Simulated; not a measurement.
Consider the following.

YSiNO₂:
```cif
data_NO2SiY
_chemical_formula_sum 'Y1 Si1 N1 O2'
_space_group_name_H-M_alt 'P 1'
_space_group_IT_number 1
_cell_length_a 3.57798
_cell_length_b 3.57798
_cell_length_c 3.69672
_cell_angle_alpha 90.000
_cell_angle_beta 90.000
_cell_angle_gamma 90.000
loop_
_space_group_symop_operation_xyz
  'x, y, z'
loop_
_atom_site_label
_atom_site_type_symbol
_atom_site_fract_x
_atom_site_fract_y
_atom_site_fract_z
_atom_site_occupancy
Y1 Y 0.00000 0.00000 0.50000 1
Si1 Si 0.50000 0.50000 0.00000 1
N1 N 0.50000 0.50000 0.50000 1
O1 O 0.50000 0.00000 0.00000 1
O2 O 0.00000 0.50000 0.00000 1
```

This is the r²SCAN-relaxed structure.

### Question
All from DFT-r²SCAN with PAW potentials, unless another level is named. Give the Bader charges.

### Answer
Y +2.17, Si +3.31, N -2.18, O -1.65 e.

Space group P4/mmm. The start of the workflow was typed in or built on a structure type; neither database checked (COD, Materials Project) lists it. COD files the formula under space group No. 15, 63, so this cell is another polymorph or a model. Whether it is the stable phase at ambient conditions was not checked. Symmetry was held in the r²SCAN relaxation; whether a distortion lowers the energy is not shown. No spin polarisation was allowed.

Potentials: the earlier of the program's two PAW sets. The files were generated under PBE; for other functionals the program regenerates the frozen cores, and for LDA and PBEsol the local potential too.
